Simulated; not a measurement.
Input:

Input:
```yaml
crystal:
  lattice:
    - [3.8297084643, 0.0, 0.0]
    - [-1.9148542321, 3.3166248192, 0.0]
    - [0.0, 0.0, 8.1616274535]
  atoms:
    - { symbol: N, position: [0.3333333333, 0.6666666667, 0.3169906235] }
    - { symbol: N, position: [0.6666666667, 0.3333333333, 0.6830093765] }
    - { symbol: N, position: [0.6666666667, 0.3333333333, 0.8169906235] }
    - { symbol: N, position: [0.3333333333, 0.6666666667, 0.1830093765] }
kpoints:
  mp_grid: { grid: [8, 8, 4] }
  band_path:
    path:
      - [[0.0, 0.0, 0.0], [0.5, 0.0, 0.0], [0.3333333333, 0.3333333333, 0.0], [0.0, 0.0, 0.0], [0.0, 0.0, 0.5], [0.5, 0.0, 0.5], [0.3333333333, 0.3333333333, 0.5], [0.0, 0.0, 0.5]]  # Γ-M-K-Γ-A-L-H-A
      - [[0.5, 0.0, 0.5], [0.5, 0.0, 0.0]]  # L-M
      - [[0.3333333333, 0.3333333333, 0.5], [0.3333333333, 0.3333333333, 0.0]]  # H-K
      - [VBM, CBM]
    npoints: 12
hamiltonian:
  xc: r2scan
  pseudopotentials: { kind: paw }
scf:
  n_extra_bands: 8
  convergence: { dr2_threshold: 0.0000000001 }
  occupations: { method: fixed }
checkpoint: { write: static.run }
output:
  forces: true
  stress: true
  eigenvalues: true
  cutoff_correction: 700 eV
  dos:
    e_range: [-15.0, 12.0]
    de: 0.05
    nscf_kmesh: { grid: [13, 13, 5] }
    projected: { site_lists: { cell: [N] } }
```

Output (shortened):

```
Pseudopotential: N, paw, valence charge 5
Functional definition: r2SCAN
Crystal: 4 atoms, lattice volume = 103.667 Å³
Basis set: ecut = 500 eV, 2591 PW (Γ), exchange–correlation on 120×120×240 points (64 copies of the dense FFT grid, shifted against one another)
Bands: 18, of which v1, the nominal top of the filled ones, is band 10 counted from 1 (9 counted from 0)
Symmetry: 24 space group operations
Space group: P63/mmc (ITA 194), of the structure as read, at distance tolerance 4.7e-5 Å
k-points: 30 of 256
SCF iter   1: F=—  HF=-1539.239048 eV  |F-HF|=—  |Δ(HF+E_count)|=         —  Δρ=8.52e-3  dr2=4.12e-2  dr2_τ=8.87e-1  ethr=1.77e-3  ⟨swp⟩=3.8  Hψ=2330  notcnv=0  defer=118
preconditioner: auto → Resta (q_TF=auto, 2.074 Å⁻¹)
SCF iter   2: F=—  HF=-1539.274767 eV  |F-HF|=—  |Δ(HF+E_count)|=   3.57e-2  Δρ=4.02e-3  dr2=6.77e-3  dr2_τ=1.08e-3  ethr=2.06e-4  ⟨swp⟩=2.0  Hψ=1112  notcnv=0  defer=158
SCF iter   3: F=—  HF=-1539.279056 eV  |F-HF|=—  |Δ(HF+E_count)|=   4.29e-3  Δρ=6.36e-4  dr2=1.89e-4  dr2_τ=4.47e-5  ethr=3.38e-5  ⟨swp⟩=2.0  Hψ=740  notcnv=0  defer=176
SCF iter   4: F=—  HF=-1539.279409 eV  |F-HF|=—  |Δ(HF+E_count)|=   3.54e-4  Δρ=1.63e-4  dr2=1.52e-5  dr2_τ=2.71e-6  ethr=9.47e-7  ⟨swp⟩=2.0  Hψ=739  notcnv=0  defer=177
SCF iter   5: F=—  HF=-1539.279425 eV  |F-HF|=—  |Δ(HF+E_count)|=   1.55e-5  Δρ=2.13e-5  dr2=3.04e-7  dr2_τ=3.84e-8  ethr=7.60e-8  ⟨swp⟩=2.0  Hψ=676  notcnv=0  defer=120
SCF iter   6: F=—  HF=-1539.279427 eV  |F-HF|=—  |Δ(HF+E_count)|=   1.92e-6  Δρ=4.37e-6  dr2=6.65e-9  dr2_τ=1.30e-9  ethr=1.52e-9  ⟨swp⟩=2.0  Hψ=744  notcnv=0  defer=104
SCF iter   7: F=—  HF=-1539.279427 eV  |F-HF|=—  |Δ(HF+E_count)|=   1.43e-8  Δρ=1.43e-6  dr2=7.35e-10  dr2_τ=1.16e-10  ethr=3.32e-11  ⟨swp⟩=2.0  Hψ=676  notcnv=0  defer=104
SCF iter   8: F=-1539.279427 eV  HF=-1539.279427 eV  |F-HF|=1.59e-12  |Δ(HF+E_count)|=   1.23e-9  Δρ=1.42e-7  dr2=7.87e-12  dr2_τ=2.03e-12  ethr=1.00e-12  ⟨swp⟩=11.1  Hψ=3117  notcnv=0
SCF 1 converged in 8 iterations: F = -1539.279427 eV  dr2 = 7.87e-12
NSCF: frozen V_eff on 28 k-points
NSCF: frozen V_eff on 28 k-points
NSCF: frozen V_eff on 28 k-points
NSCF: frozen V_eff on 28 k-points
NSCF: frozen V_eff on 9 k-points
NSCF: frozen V_eff on 13 k-points
NSCF: frozen V_eff on 12 k-points
NSCF: frozen V_eff on 10 k-points
NSCF: frozen V_eff on 18 k-points
NSCF: frozen V_eff on 3 k-points
NSCF: frozen V_eff on 124 k-points
NSCF: frozen V_eff on 63 k-points
SCF converged after 8 iterations
Free energy (F): -1539.279427 eV
Harris-Foulkes:  -1539.279427 eV  (|F-HF|=1.59e-12)
Internal energy: -1539.279427 eV  (E = F + TS)
E sigma→0 (E₀):  -1539.279427 eV
Estimated correction to a cutoff of 700 eV: -0.014047 eV
Fermi energy:    -6.739476 eV
--- Per-component energies (eV) ---
  E_band       = -239.248789
  E_kinetic    = 502.658902
  E_local      = -1586.521626  (includes V_loc(G=0)·N_el)
  E_nonlocal   = 190.418741
  E_hartree    = 518.531069
  E_xc         = -227.298676
  E_vxc        = -327.123538  (∫ρ·V_xc dr)
  E_paw        = -515.920996  (= ΣΔE_a)
  E_vpaw       = -78.953447  (= ΣTr[D̂ρ^β])
  E_aug_tail   = 0.000075  (compensation charges beyond the density's cutoff)
  E_vtau       = 23.209890  (kinetic-family band-sum trace: ∫τ·v_τ [+ j·A + Jᵃ·Aᵃ] dr)
  E_ewald      = -421.028656
  E_core_change = -0.118258  (= ΣΔE_core)
  E_smearing   =  0.000000  (= −TS)
  E_closure    = 0.000000  (closes the sum)
  Σ components = -1539.279427   (vs F -1539.279427, Δ=0.00e0)
  [band-id]    e_kinetic+e_local+e_nonlocal+2·e_hartree+e_vxc+e_vpaw+e_augmentation_tail+e_vtau = -239.248867   (vs E_band -239.248789, Δ=-7.76e-5)
--- Forces (eV/Å), atoms counted from 1 ---
  atom   1  N      0.00000000     0.00000000     0.00044505
  atom   2  N      0.00000000     0.00000000    -0.00044505
  atom   3  N      0.00000000     0.00000000     0.00044505
  atom   4  N      0.00000000     0.00000000    -0.00044505
  max |Σ_I F_I| component: 7.23e-19 eV/Å
--- Stress (GPa, compression-positive) ---
       -0.001635       0.000000       0.000000
        0.000000      -0.001635       0.000000
        0.000000       0.000000       0.003366
  P = ⅓ Tr σ = 0.0000 GPa (0.000 kbar)
--- Band table (eV; the first three rows and the last of 30) ---
  k-point 0: bands = ["-25.9591", "-25.9505", "-10.7584", "-10.3463", "-8.0310", "-8.0310", "-8.0041", "-8.0041", "-7.4512", "-6.7857", "2.4649", "2.4649", "2.6437", "2.6437", "4.7768", "5.4623", "6.2344", "9.9546"]
  k-point 1: bands = ["-25.9578", "-25.9518", "-10.7060", "-10.4164", "-8.0271", "-8.0271", "-8.0081", "-8.0081", "-7.3453", "-6.8767", "2.4905", "2.4905", "2.6169", "2.6169", "4.8105", "5.1967", "6.7865", "9.1102"]
  k-point 2: bands = ["-25.9548", "-25.9548", "-10.5697", "-10.5697", "-8.0176", "-8.0176", "-8.0176", "-8.0176", "-7.1038", "-7.1038", "2.5530", "2.5530", "2.5530", "2.5530", "4.9351", "4.9351", "7.8500", "7.8500"]
  k-point 29: bands = ["-25.9159", "-25.9159", "-10.4057", "-10.4057", "-8.4261", "-8.4261", "-8.2891", "-8.2891", "-6.8478", "-6.8478", "1.8184", "1.8184", "2.0773", "2.0773", "7.5324", "7.5324", "7.9297", "7.9297"]
```

Cost: around 50 core-seconds (rough) on shared cores.

Space group P6_3/mmc. The first step of the workflow began from a Materials Project structure, measured or hypothetical; the Crystallography Open Database copy checked does not list it. It is not the usual solid phase (space group No. 205). The cell was relaxed with r²SCAN under the symmetry of its start. At this level the phase is mechanically unstable. The substance is a gas or liquid at ambient conditions. A crystal of weakly bound molecules computed without a dispersion correction: the cell and the soft elastic constants depend strongly on that.

Potentials: the later of the program's two PAW sets.

The program is a plane-wave DFT code.
